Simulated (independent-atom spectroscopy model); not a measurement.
## X-ray reflectivity of B₄C / Al₂O₃

Model calculation of the specular X-ray reflectivity by Parratt recursion with Névot-Croce roughness and Henke factors; no beam divergence or background; θ is the grazing angle of incidence, not 2θ. Photon energy 6930.3 eV; layers from the top.

```
layer  density (g/cm³)  thickness (nm)  roughness of its top (nm)
  B₄C             2.49             4.3                       0.56
Al₂O₃             3.95       substrate                       0.41
```

(θ (°), log₁₀ R): (0.100, 0.00), (0.150, 0.00), (0.200, 0.00), (0.250, -0.01), (0.300, -0.02), (0.350, -0.64), (0.400, -1.36), (0.450, -1.89), (0.500, -2.39), (0.550, -2.93), (0.600, -3.60), (0.650, -4.31), (0.700, -4.03), (0.750, -3.69), (0.800, -3.51), (0.850, -3.42), (0.900, -3.38), (0.950, -3.37), (1.000, -3.39), (1.050, -3.42), (1.100, -3.47), (1.150, -3.54), (1.200, -3.62), (1.250, -3.71), (1.300, -3.82), (1.350, -3.94), (1.400, -4.08), (1.450, -4.23), (1.500, -4.41), (1.550, -4.61), (1.600, -4.85), (1.650, -5.14), (1.700, -5.52), (1.750, -6.10), (1.800, -7.49), (1.850, -6.73), (1.900, -6.07), (1.950, -5.76), (2.000, -5.58), (2.050, -5.47)

The reflectivity stays below one half from 0.35° on. Away from its ends the grid shows 2 minima deeper than 0.02 in log₁₀ R, and log₁₀ R is -5.5 at 2.05°.
